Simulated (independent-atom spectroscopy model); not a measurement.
**X-ray reflectivity of Si / ZnSe / Al₂O₃**

Calculated: specular X-ray reflectivity by Parratt recursion with Névot-Croce roughness and Henke factors; no beam divergence or background; θ is the grazing angle of incidence, not 2θ. Photon energy 10000 eV; layers from the top.

```csv
layer,density (g/cm³),thickness (nm),roughness of its top (nm)
Si,2.21,31,0.78
ZnSe,5,29.8,0.27
Al₂O₃,3.95,substrate,0.84
```

(θ (°), log₁₀ R): (0.060, 0.00), (0.070, -0.01), (0.080, -0.01), (0.090, -0.01), (0.100, -0.01), (0.110, -0.01), (0.120, -0.01), (0.130, -0.01), (0.140, -0.02), (0.150, -0.02), (0.160, -0.03), (0.170, -0.04), (0.180, -0.08), (0.190, -0.26), (0.200, -0.42), (0.210, -0.19), (0.220, -0.18), (0.230, -0.31), (0.240, -0.67), (0.250, -1.21), (0.260, -1.27), (0.270, -1.23), (0.280, -1.18), (0.290, -1.16), (0.300, -1.25), (0.310, -1.51), (0.320, -1.98), (0.330, -2.87), (0.340, -3.54), (0.350, -2.63), (0.360, -2.22), (0.370, -1.98), (0.380, -1.87), (0.390, -1.88), (0.400, -2.02), (0.410, -2.28), (0.420, -2.71), (0.430, -3.44), (0.440, -6.08), (0.450, -3.48), (0.460, -2.91), (0.470, -2.60), (0.480, -2.44), (0.490, -2.40), (0.500, -2.47), (0.510, -2.65), (0.520, -2.95), (0.530, -3.41), (0.540, -4.24), (0.550, -4.96), (0.560, -3.74), (0.570, -3.26), (0.580, -2.99), (0.590, -2.86), (0.600, -2.84), (0.610, -2.92), (0.620, -3.10), (0.630, -3.40), (0.640, -3.85), (0.650, -4.64)

The reflectivity stays below one half from 0.23° on. Away from its ends the grid shows 5 minima deeper than 0.02 in log₁₀ R, and log₁₀ R is -4.6 at 0.65°.
